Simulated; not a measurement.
# How far is this TaAl₅N₆ from the hull?

Method: DFT PBE, scalar-relativistic, plane waves, PAW. Settings: cutoff 420 eV, Γ-centred meshes spaced at most about 0.3 Å⁻¹, and about 0.25 Å⁻¹ or finer for metals (2π included), Gaussian smearing. No spin polarisation.

The zero of energy is the elements' standard structures at the same level (N₂ as a molecule); no fitted shifts are applied.

These are static total energies at zero pressure. Spin–orbit coupling, which can matter for Ta, is left out.

The competitors are the elements and 11 reference phases of this chemical system (from databases or known types, among them AlN, Ta2Al, Ta2N, Ta3N, Ta3N5, Ta4N3, Ta4N5, Ta5Al3), relaxed at the same level; other known phases may be missing.

The candidate was reached from: Ta and Al ordered on rock salt sites.

```
CELL_PARAMETERS angstrom
2.94040 0.00000 0.00000
0.00000 2.94040 0.00000
0.00000 0.00000 12.53096
ATOMIC_POSITIONS crystal
Ta 0.50000 0.50000 0.00000
Al 0.00000 0.00000 0.82116
Al 0.00000 0.00000 0.17884
Al 0.50000 0.50000 0.34030
Al 0.00000 0.00000 0.50000
Al 0.50000 0.50000 0.65970
N 0.00000 0.00000 0.00000
N 0.50000 0.50000 0.18069
N 0.00000 0.00000 0.33994
N 0.50000 0.50000 0.50000
N 0.00000 0.00000 0.66006
N 0.50000 0.50000 0.81931
```

**Question.** Is it stable, and against what?

**Answer.** Not stable. Its formation energy is -1.021 eV/atom. The lowest competing mixture at this composition is this:

| phase | space group | source | share of atoms | ΔE_f (eV/atom) |
| --- | --- | --- | --- | --- |
| AlN | P6_3mc (No. 186) | COD | 0.8333 | -1.368 |
| TaN | P-62m (No. 189) | Materials Project | 0.1667 | -1.164 |

The mixture lies at -1.334 eV/atom, and the candidate lies 0.31 eV/atom above it. The candidate matches no cell in the subsets of the Crystallography Open Database and the Materials Project at hand. A phase this far over the hull is unlikely to be made.
